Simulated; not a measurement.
Q: CoCl$_{2}$ in space group R-3m (No. 166; Co on 3a, Cl on 6c) is relaxed with PBEsol (plane waves, PAW). What lattice parameters of the conventional cell result?

A: a = 3.429 Å, c = 18.559 Å.

Q: Give the free coordinates with the occupied sites.

A: In one choice of origin and axes:

```csv
atom,site,symmetry,x,y,z
Co,3a,-3m,0.0000,0.0000,0.0000
Cl,6c,3m,0.0000,0.0000,0.2616
```

Q: Is it a metal or does it have a gap at this level?

A: No gap at this level.

The workflow started from a Materials Project entry (that database holds measured and hypothetical structures alike); the Crystallography Open Database files this formula in space group No. 166, but the cells were not matched. Its standing as an ambient phase is unchecked. Symmetry was held in the PBEsol relaxation; whether a distortion lowers the energy is not shown. Spin order of the final state: ferromagnetic, chosen from 4 collinear starts compared on coarse meshes (ties went to the first, and starts can fall back to one state), not a proven ground state. No Hubbard U is applied. A crystal of weakly bound layers computed without a dispersion correction: the cell and the soft elastic constants depend strongly on that. The compound may be a true metal, but semilocal functionals without U, or a wrong spin order, can also close a gap.

Potentials: the later of the program's two PAW sets.
